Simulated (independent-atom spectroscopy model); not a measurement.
Simulated ion backscattering from a thin film (Rutherford cross sections with L'Ecuyer screening, mean atomic weights, no energy loss or resonances); ideal resolution, and atoms about as light as the ion give no peak. Conditions: 2 MeV ⁴He ions, scattering angle 170°.

Question: Every element of the compound shows at least one peak. Which elements are present, and in what ratio?

```csv
energy (keV),relative intensity
1403,7.1
1527,71.0
1607,100.0
```

In this model the signal per atom, relative to the largest, is 0.427 for the peak at 1403, 0.710 for the peak at 1527, 1.00 for the peak at 1607.

Answer: ScCo₆Ge₆. Assignments: 1403 Sc, 1527 Co, 1607 Ge. Intensity over signal per atom gives Sc 7.1/0.427 ≈ 17, Co 71.0/0.710 ≈ 100, Ge 100.0/1.00 ≈ 100, in the ratio 1 : 6 : 6.
